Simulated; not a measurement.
Input file for the program:

Input:
```yaml
crystal:
  lattice:
    - [1.8781910556, 1.0843741116, 3.5147445524]
    - [-1.8781910556, 1.0843741116, 3.5147445524]
    - [0.0, -2.1687482231, 3.5147445524]
  atoms:
    - { symbol: As, position: [0.226, 0.226, 0.226] }
    - { symbol: As, position: [0.774, 0.774, 0.774] }
kpoints:
  mp_grid: { grid: [8, 8, 8] }
basis: { xc_grid: 2 }
hamiltonian:
  xc: pbe
  pseudopotentials: { kind: paw }
scf:
  occupations: { method: gaussian, width: 0.05 }
relax:
  f_tol: 0.02
  max_steps: 150
  cell: {}
output: { eigenvalues: true }
```

Output (shortened):

```
Pseudopotential: As, paw, valence charge 15
Functional definition: PBE
Crystal: 2 atoms, lattice volume = 42.950 Å³
Basis set: ecut = 420 eV, 845 PW (Γ), exchange–correlation on 60×60×60 points (8 copies of the dense FFT grid, shifted against one another)
Bands: 19, of which v1, the nominal top of the filled ones, is band 15 counted from 1 (14 counted from 0)
Symmetry: 12 space group operations
Space group: R-3m (ITA 166), of the structure as read, at distance tolerance 3.5e-5 Å
k-points: 65 of 512
SCF iter   1: F=—  HF=-9712.257140 eV  |F-HF|=—  |Δ(HF+E_count)|=         —  Δρ=1.39e-3  dr2=6.40e-4  ethr=1.77e-3  ⟨swp⟩=5.8  Hψ=5814  notcnv=0
preconditioner: auto → none
SCF iter   2: F=—  HF=-9712.257057 eV  |F-HF|=—  |Δ(HF+E_count)|=   8.37e-5  Δρ=6.66e-4  dr2=6.97e-5  ethr=2.13e-6  ⟨swp⟩=2.0  Hψ=2733  notcnv=0
SCF iter   3: F=—  HF=-9712.257160 eV  |F-HF|=—  |Δ(HF+E_count)|=   1.03e-4  Δρ=3.06e-4  dr2=1.34e-5  ethr=2.32e-7  ⟨swp⟩=2.0  Hψ=2210  notcnv=0
SCF iter   4: F=—  HF=-9712.257202 eV  |F-HF|=—  |Δ(HF+E_count)|=   4.21e-5  Δρ=5.21e-5  dr2=5.84e-7  ethr=4.47e-8  ⟨swp⟩=2.0  Hψ=1563  notcnv=0
iter 5 did not close the SCF: its close was put off for the readings that it lacked (scf_convergence_deferred on its scf_iter line)
SCF iter   5: F=-9712.257204 eV  HF=-9712.257204 eV  |F-HF|=7.03e-8  |Δ(HF+E_count)|=   1.71e-6  Δρ=1.07e-5  dr2=2.19e-8  ethr=1.95e-9  ⟨swp⟩=2.0  Hψ=1563  notcnv=0
SCF iter   6: F=-9712.257204 eV  HF=-9712.257204 eV  |F-HF|=2.61e-9  |Δ(HF+E_count)|=   9.40e-8  Δρ=1.55e-6  dr2=8.18e-10  ethr=7.31e-11  ⟨swp⟩=2.0  Hψ=4582  notcnv=0
SCF 1 converged in 6 iterations: F = -9712.257204 eV  dr2 = 8.18e-10
relax step   1: F+E_penalty+E_count = -9712.25720377 eV  Δ(F+E_penalty+E_count) = +0.000e0 eV  max|allowed force component| = 4.355e-1 eV/Å  Δτ_max = 0.0000 Å  P = +3.956 GPa  Ω = 42.950 Å³  (6 SCF iters, dr2 threshold 1.00e-7 eV, accepted)
Crystal: 2 atoms, lattice volume = 45.791 Å³
Basis set: ecut = 420 eV, 901 PW (Γ), exchange–correlation on 60×60×60 points (8 copies of the dense FFT grid, shifted against one another)
iter 1 solved again at ethr=6.50e-6 eV; its pass at ethr=3.10e-3 eV (dr2=1.95e-3 eV) is discarded
SCF iter   1: F=—  HF=-9712.282728 eV  |F-HF|=—  |Δ(HF+E_count)|=         —  Δρ=1.96e-3  dr2=1.93e-3  ethr=6.50e-6  ⟨swp⟩=2.2  Hψ=7576  notcnv=0
preconditioner: auto → none
SCF iter   2: F=—  HF=-9712.282823 eV  |F-HF|=—  |Δ(HF+E_count)|=   9.46e-5  Δρ=9.56e-4  dr2=3.98e-4  ethr=6.43e-6  ⟨swp⟩=2.0  Hψ=1597  notcnv=0
SCF iter   3: F=—  HF=-9712.282940 eV  |F-HF|=—  |Δ(HF+E_count)|=   1.18e-4  Δρ=1.27e-4  dr2=6.98e-6  ethr=1.33e-6  ⟨swp⟩=2.8  Hψ=2239  notcnv=0
SCF iter   4: F=—  HF=-9712.282934 eV  |F-HF|=—  |Δ(HF+E_count)|=   6.39e-6  Δρ=4.15e-5  dr2=4.12e-7  ethr=2.33e-8  ⟨swp⟩=2.0  Hψ=2212  notcnv=0
SCF iter   5: F=-9712.282934 eV  HF=-9712.282934 eV  |F-HF|=5.52e-9  |Δ(HF+E_count)|=   4.96e-7  Δρ=5.59e-6  dr2=2.22e-8  ethr=6.67e-10  ⟨swp⟩=6.2  Hψ=5681  notcnv=0
SCF 2 converged in 5 iterations: F = -9712.282934 eV  dr2 = 2.22e-8
relax step   2: F+E_penalty+E_count = -9712.28293446 eV  Δ(F+E_penalty+E_count) = -2.573e-2 eV  max|allowed force component| = 2.226e-2 eV/Å  Δτ_max = 0.0008 Å  P = -0.721 GPa  Ω = 45.791 Å³  energy of the carried Pulay correction = -4.003e-4 eV  (5 SCF …
Crystal: 2 atoms, lattice volume = 45.020 Å³
Basis set: ecut = 420 eV, 865 PW (Γ), exchange–correlation on 60×60×60 points (8 copies of the dense FFT grid, shifted against one another)
iter 1 solved again at ethr=1.04e-6 eV; its pass at ethr=3.10e-3 eV (dr2=3.12e-4 eV) is discarded
SCF iter   1: F=—  HF=-9712.283832 eV  |F-HF|=—  |Δ(HF+E_count)|=         —  Δρ=8.79e-4  dr2=3.58e-4  ethr=1.04e-6  ⟨swp⟩=1.8  Hψ=7017  notcnv=0
preconditioner: auto → none
SCF iter   2: F=—  HF=-9712.283748 eV  |F-HF|=—  |Δ(HF+E_count)|=   8.40e-5  Δρ=3.70e-4  dr2=2.30e-5  ethr=1.04e-6  ⟨swp⟩=2.1  Hψ=1560  notcnv=0
SCF iter   3: F=—  HF=-9712.283761 eV  |F-HF|=—  |Δ(HF+E_count)|=   1.23e-5  Δρ=1.52e-4  dr2=4.20e-6  ethr=7.66e-8  ⟨swp⟩=1.9  Hψ=1357  notcnv=0
iter 4 did not close the SCF: its close was put off for the readings that it lacked (scf_convergence_deferred on its scf_iter line)
SCF iter   4: F=-9712.283764 eV  HF=-9712.283764 eV  |F-HF|=4.65e-8  |Δ(HF+E_count)|=   3.45e-6  Δρ=8.07e-6  dr2=1.78e-8  ethr=1.40e-8  ⟨swp⟩=2.0  Hψ=1555  notcnv=0
iter 5 did not close the SCF: its close was put off for the readings that it lacked (scf_convergence_deferred on its scf_iter line)
SCF iter   5: F=-9712.283764 eV  HF=-9712.283764 eV  |F-HF|=3.64e-9  |Δ(HF+E_count)|=   1.21e-8  Δρ=3.40e-6  dr2=3.54e-9  ethr=5.94e-11  ⟨swp⟩=2.0  Hψ=2213  notcnv=0
SCF iter   6: F=-9712.283764 eV  HF=-9712.283764 eV  |F-HF|=1.56e-10  |Δ(HF+E_count)|=  6.68e-10  Δρ=9.68e-7  dr2=3.40e-10  ethr=1.18e-11  ⟨swp⟩=1.0  Hψ=3706  notcnv=0
SCF 3 converged in 6 iterations: F = -9712.283764 eV  dr2 = 3.40e-10
relax step   3: F+E_penalty+E_count = -9712.28376399 eV  Δ(F+E_penalty+E_count) = -8.295e-4 eV  max|allowed force component| = 1.197e-1 eV/Å  Δτ_max = 0.0129 Å  P = -0.057 GPa  Ω = 45.020 Å³  energy of the carried Pulay correction = -2.943e-4 eV  (6 SCF …
Crystal: 2 atoms, lattice volume = 45.186 Å³
Basis set: ecut = 420 eV, 899 PW (Γ), exchange–correlation on 60×60×60 points (8 copies of the dense FFT grid, shifted against one another)
iter 1 solved again at ethr=4.46e-7 eV; its pass at ethr=3.10e-3 eV (dr2=1.34e-4 eV) is discarded
SCF iter   1: F=—  HF=-9712.284780 eV  |F-HF|=—  |Δ(HF+E_count)|=         —  Δρ=5.31e-4  dr2=1.29e-4  ethr=4.46e-7  ⟨swp⟩=2.0  Hψ=6895  notcnv=0
preconditioner: auto → none
SCF iter   2: F=—  HF=-9712.284740 eV  |F-HF|=—  |Δ(HF+E_count)|=   4.01e-5  Δρ=2.11e-4  dr2=6.99e-6  ethr=4.31e-7  ⟨swp⟩=2.0  Hψ=1486  notcnv=0
SCF iter   3: F=—  HF=-9712.284741 eV  |F-HF|=—  |Δ(HF+E_count)|=   1.55e-6  Δρ=8.17e-5  dr2=9.31e-7  ethr=2.33e-8  ⟨swp⟩=2.2  Hψ=1485  notcnv=0
iter 4 did not close the SCF: its close was put off for the readings that it lacked (scf_convergence_deferred on its scf_iter line)
SCF iter   4: F=-9712.284742 eV  HF=-9712.284742 eV  |F-HF|=5.55e-9  |Δ(HF+E_count)|=   5.21e-7  Δρ=5.48e-6  dr2=8.76e-9  ethr=3.10e-9  ⟨swp⟩=2.0  Hψ=1540  notcnv=0
iter 5 did not close the SCF: its close was put off for the readings that it lacked (scf_convergence_deferred on its scf_iter line)
SCF iter   5: F=-9712.284742 eV  HF=-9712.284742 eV  |F-HF|=2.27e-10  |Δ(HF+E_count)|=   7.09e-9  Δρ=6.07e-7  dr2=1.78e-10  ethr=2.92e-11  ⟨swp⟩=2.6  Hψ=2167  notcnv=0
SCF iter   6: F=-9712.284742 eV  HF=-9712.284742 eV  |F-HF|=1.82e-11  |Δ(HF+E_count)|=  4.00e-11  Δρ=2.20e-7  dr2=1.67e-11  ethr=1.00e-12  ⟨swp⟩=1.0  Hψ=3706  notcnv=0
SCF 4 converged in 6 iterations: F = -9712.284742 eV  dr2 = 1.67e-11
relax step   4: F+E_penalty+E_count = -9712.28474172 eV  Δ(F+E_penalty+E_count) = -9.777e-4 eV  max|allowed force component| = 3.136e-3 eV/Å  Δτ_max = 0.0074 Å  P = -0.021 GPa  Ω = 45.186 Å³  energy of the carried Pulay correction = -3.173e-4 eV  (6 SCF …
Crystal: 2 atoms, lattice volume = 45.186 Å³
iter 1 solved again at ethr=6.04e-8 eV; its pass at ethr=3.10e-3 eV (dr2=1.81e-5 eV) is discarded
SCF iter   1: F=—  HF=-9712.285082 eV  |F-HF|=—  |Δ(HF+E_count)|=         —  Δρ=4.90e-5  dr2=1.50e-7  ethr=6.04e-8  ⟨swp⟩=2.8  Hψ=8497  notcnv=0
preconditioner: auto → none
SCF iter   2: F=—  HF=-9712.285087 eV  |F-HF|=—  |Δ(HF+E_count)|=   4.68e-6  Δρ=2.72e-5  dr2=6.69e-8  ethr=5.01e-10  ⟨swp⟩=2.0  Hψ=2211  notcnv=0
SCF iter   3: F=—  HF=-9712.285088 eV  |F-HF|=—  |Δ(HF+E_count)|=   1.56e-6  Δρ=8.28e-6  dr2=4.85e-9  ethr=2.23e-10  ⟨swp⟩=2.0  Hψ=1561  notcnv=0
SCF iter   4: F=—  HF=-9712.285088 eV  |F-HF|=—  |Δ(HF+E_count)|=   1.58e-7  Δρ=9.15e-7  dr2=1.35e-10  ethr=1.62e-11  ⟨swp⟩=2.0  Hψ=2211  notcnv=0
iter 5 did not close the SCF: its close was put off for the readings that it lacked (scf_convergence_deferred on its scf_iter line)
SCF iter   5: F=-9712.285088 eV  HF=-9712.285088 eV  |F-HF|=5.46e-12  |Δ(HF+E_count)|=  7.46e-10  Δρ=1.63e-7  dr2=1.17e-11  ethr=1.00e-12  ⟨swp⟩=2.1  Hψ=1446  notcnv=0
SCF iter   6: F=-9712.285088 eV  HF=-9712.285088 eV  |F-HF|=0.00e0  |Δ(HF+E_count)|=  1.82e-12  Δρ=2.81e-8  dr2=1.53e-13  ethr=1.00e-12  ⟨swp⟩=4.0  Hψ=4918  notcnv=0
SCF 5 converged in 6 iterations: F = -9712.285088 eV  dr2 = 1.53e-13
relax step   5: F+E_penalty+E_count = -9712.28508848 eV  Δ(F+E_penalty+E_count) = -3.468e-4 eV  max|allowed force component| = 3.264e-3 eV/Å  Δτ_max = 0.0000 Å  P = -0.016 GPa  Ω = 45.186 Å³  stress off target by 2.16e-2 GPa  SCF on the basis re-selected at …
basis re-selected at this cell: Δ(F+E_penalty+E_count) = -3.468e-4 eV, ΔP = +0.006 GPa vs the last step
the relaxation is at rest under the 12 symmetry operations that the run kept from its start: a minimum is not shown …
SCF converged after 6 iterations
Free energy (F): -9712.285088 eV
Harris-Foulkes:  -9712.285088 eV  (|F-HF|=0.00e0)
Internal energy: -9712.284727 eV  (E = F + TS)
E sigma→0 (E₀):  -9712.284908 eV
Entropy (-TS):   -0.000361 eV (-0.180 meV/atom)
Fermi energy:    10.137697 eV
--- Per-component energies (eV) ---
  E_band       = -486.812734
  E_kinetic    = 203.962085
  E_local      = -3426.873847  (includes V_loc(G=0)·N_el)
  E_nonlocal   = -1341.533986
  E_hartree    = 1884.657109
  E_xc         = -158.042724
  E_vxc        = -157.848861  (∫ρ·V_xc dr)
  E_paw        = -3669.037115  (= ΣΔE_a)
  E_vpaw       = 466.167644  (= ΣTr[D̂ρ^β])
  E_aug_tail   = 0.000016  (compensation charges beyond the density's cutoff)
  E_ewald      = -3205.416267
  E_smearing   = -0.000361  (= −TS)
  E_closure    = 0.000000  (closes the sum)
  Σ components = -9712.285088   (vs F -9712.285088, Δ=0.00e0)
  [band-id]    e_kinetic+e_local+e_nonlocal+2·e_hartree+e_vxc+e_vpaw+e_augmentation_tail = -486.812730   (vs E_band -486.812734, Δ=4.17e-6)
--- Forces (eV/Å), atoms counted from 1 ---
  atom   1  As     0.00000000     0.00000000    -0.00326355
  atom   2  As     0.00000000     0.00000000     0.00326355
  max |Σ_I F_I| component: 2.31e-18 eV/Å
--- Stress (GPa, compression-positive) ---
       -0.021639       0.000000       0.000000
        0.000000      -0.021639       0.000000
        0.000000       0.000000      -0.003270
  P = ⅓ Tr σ = -0.0155 GPa (-0.155 kbar)
--- Band table (eV; the first three rows and the last of 65) ---
  k-point 0: bands = ["-26.2467", "-26.2467", "-26.2086", "-26.2086", "-26.1772", "-26.1485", "-26.1485", "-26.1349", "-26.1078", "-26.1078", "-4.6489", "3.9058", "7.5763", "8.1005", "8.1005", "11.6393", "12.8158", "12.8158", "16.9491"]
  k-point 1: bands = ["-26.2454", "-26.2428", "-26.2072", "-26.2057", "-26.1764", "-26.1504", "-26.1487", "-26.1375", "-26.1110", "-26.1095", "-4.4488", "3.3088", "7.5862", "7.9534", "8.0258", "11.8751", "12.4650", "12.6580", "15.9421"]
  k-point 2: bands = ["-26.2421", "-26.2321", "-26.2033", "-26.1977", "-26.1744", "-26.1557", "-26.1497", "-26.1450", "-26.1189", "-26.1141", "-3.8580", "1.8887", "7.3043", "7.6499", "8.4796", "11.1301", "11.9188", "12.1396", "16.1567"]
  k-point 64: bands = ["-26.2371", "-26.2371", "-26.2049", "-26.2049", "-26.1737", "-26.1501", "-26.1501", "-26.1376", "-26.1191", "-26.1191", "-3.4715", "0.1972", "8.3567", "8.3567", "9.3510", "10.8378", "10.8378", "11.6743", "17.9407"]
--- Relaxed structure (4 steps of the walk, 4 accepted, 1 SCFs on fresh bases) ---
  F+E_penalty+E_count = -9712.28508848 eV   max|allowed force component| = 3.264e-3 eV/Å   (the final SCF, on the basis selected at the relaxed cell)
  cell:  # Å, volume = 45.1864 Å³
    - [1.906115083167584, 1.100496056390235, 3.5902011468747648]
    - [-1.906115083167584, 1.100496056390235, 3.5902011468747648]
    - [0.0, -2.2009921127293968, 3.5902011468904207]
  atoms:
    - { symbol: As, position: [0.22644178665260853, 0.22644178665260853, 0.22644178665260847] }
    - { symbol: As, position: [0.7735582133473917, 0.7735582133473917, 0.7735582133473917] }
```

Cost: about 23 core-seconds (a rough figure) on shared cores.

The PBE relaxation kept the symmetry of its start. Spin–orbit coupling is left out wherever it is not named.

Potentials: the later of the program's two PAW sets.

The program is a plane-wave DFT code.
